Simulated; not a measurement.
## How far is this Zn4SnN from the hull?

Method: DFT PBE, scalar-relativistic, plane waves, PAW. All cells share a 420 eV cutoff and Γ-centred k meshes spaced at most about 0.3 Å⁻¹ (about 0.25 or finer for metals, 2π included). No spin polarisation.

Energies over the elements count from the elements' standard structures at the same level (N₂ as a molecule), with no fitted energy shifts. The references include grey tin.

Temperature and zero-point effects are left out.

The competitors are the elements and 6 reference phases of this chemical system (from databases or known types: Zn2Sn, Zn3N2, Zn3Sn, Zn3SnN, ZnSn2N2, ZnSnN2), relaxed at the same level; other known phases may be missing.

The candidate was reached from: LaSiNi4 type (Cmmm).

```
Zn Sn N
1.0
     2.76806   -6.19937    0.00000
     2.76806    6.19937    0.00000
     0.00000    0.00000    3.00974
Zn Sn N
4 1 1
Cartesian
  2.7681 1.3847 0.0000
  2.7681 -1.3847 0.0000
  1.3840 -3.0997 1.5049
  1.3840 3.0997 1.5049
  0.0000 0.0000 0.0000
  2.7681 0.0000 1.5049
```

Question: Where does it stand against these competitors?

Answer: Not stable. Its formation energy is 0.390 eV/atom. The lowest competing mixture at this composition is this:

```
 phase  space group   source  share of atoms  ΔE_f (eV/atom)
    Zn            -  element          0.6667         -0.0039
    Sn            -  element          0.1667           0.000
N₂ gas            -  element          0.1667           0.000
```

The lowest database cell of Zn (-0.0039) lies slightly below the reference, hence the non-zero entry.

The mixture lies at -0.003 eV/atom, and the candidate lies 0.39 eV/atom above it. The candidate matches no cell in the subsets of the Crystallography Open Database and the Materials Project at hand. Such a cell could exist only far from equilibrium.
